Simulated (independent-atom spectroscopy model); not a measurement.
## X-ray reflectivity of CaF₂ / Al₂O₃

Simulated: specular X-ray reflectivity by Parratt recursion with Névot-Croce roughness and Henke factors; no beam divergence or background; θ is the grazing angle of incidence, not 2θ. Photon energy 8047.8 eV; layers from the top.

```csv
layer,density (g/cm³),thickness (nm),roughness of its top (nm)
CaF₂,2.86,3.31,0.1
Al₂O₃,3.95,substrate,0.89
```

| θ (°) | log₁₀ R |
| --- | --- |
| 0.1 | -0.01 |
| 0.15 | -0.01 |
| 0.2 | -0.02 |
| 0.25 | -0.04 |
| 0.3 | -0.60 |
| 0.35 | -1.31 |
| 0.4 | -1.77 |
| 0.45 | -2.15 |
| 0.5 | -2.48 |
| 0.55 | -2.76 |
| 0.6 | -3.00 |
| 0.65 | -3.17 |
| 0.7 | -3.30 |
| 0.75 | -3.38 |
| 0.8 | -3.44 |
| 0.85 | -3.49 |
| 0.9 | -3.53 |
| 0.95 | -3.58 |
| 1 | -3.63 |
| 1.05 | -3.69 |
| 1.1 | -3.74 |
| 1.15 | -3.81 |
| 1.2 | -3.88 |
| 1.25 | -3.95 |
| 1.3 | -4.02 |
| 1.35 | -4.10 |
| 1.4 | -4.17 |
| 1.45 | -4.25 |
| 1.5 | -4.32 |
| 1.55 | -4.40 |
| 1.6 | -4.47 |
| 1.65 | -4.54 |
| 1.7 | -4.60 |
| 1.75 | -4.66 |
| 1.8 | -4.71 |
| 1.85 | -4.77 |
| 1.9 | -4.81 |
| 1.95 | -4.86 |
| 2 | -4.90 |
| 2.05 | -4.95 |
| 2.1 | -4.99 |
| 2.15 | -5.03 |
| 2.2 | -5.07 |
| 2.25 | -5.11 |
| 2.3 | -5.14 |
| 2.35 | -5.18 |
| 2.4 | -5.22 |
| 2.45 | -5.26 |
| 2.5 | -5.30 |
| 2.55 | -5.33 |
| 2.6 | -5.37 |
| 2.65 | -5.40 |
| 2.7 | -5.44 |
| 2.75 | -5.47 |
| 2.8 | -5.51 |
| 2.85 | -5.54 |
| 2.9 | -5.58 |
| 2.95 | -5.61 |
| 3 | -5.64 |
| 3.05 | -5.67 |

The reflectivity stays below one half from 0.3° on. Away from its ends the grid shows no minima deeper than 0.02 in log₁₀ R, and log₁₀ R is -5.7 at 3.05°.
